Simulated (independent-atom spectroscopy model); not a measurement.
## X-ray reflectivity of Ir / Si

Simulated: specular X-ray reflectivity by Parratt recursion with Névot-Croce roughness and Henke factors; no beam divergence or background; θ is the grazing angle of incidence, not 2θ. Photon energy 17479.3 eV; layers from the top.

```csv
layer,density (g/cm³),thickness (nm),roughness of its top (nm)
Ir,19.73,27.3,0.95
Si,2.33,substrate,0.95
```

(θ (°), log₁₀ R): (0.070, -0.03), (0.090, -0.04), (0.110, -0.05), (0.130, -0.06), (0.150, -0.07), (0.170, -0.09), (0.190, -0.11), (0.210, -0.14), (0.230, -0.18), (0.250, -0.28), (0.270, -0.58), (0.290, -0.90), (0.310, -1.23), (0.330, -1.38), (0.350, -1.84), (0.370, -1.66), (0.390, -2.22), (0.410, -2.24), (0.430, -2.16), (0.450, -2.86), (0.470, -2.71), (0.490, -2.60), (0.510, -3.27), (0.530, -3.30), (0.550, -3.03), (0.570, -3.52), (0.590, -4.06), (0.610, -3.52), (0.630, -3.76), (0.650, -4.77), (0.670, -4.14), (0.690, -4.10), (0.710, -4.82), (0.730, -4.98), (0.750, -4.56), (0.770, -4.91), (0.790, -6.02), (0.810, -5.22), (0.830, -5.21), (0.850, -5.97)

The reflectivity stays below one half from 0.27° on. Away from its ends the grid shows 8 minima deeper than 0.02 in log₁₀ R, and log₁₀ R is -6.0 at 0.85°. Above the critical angle this step would barely resolve the fastest fringes.
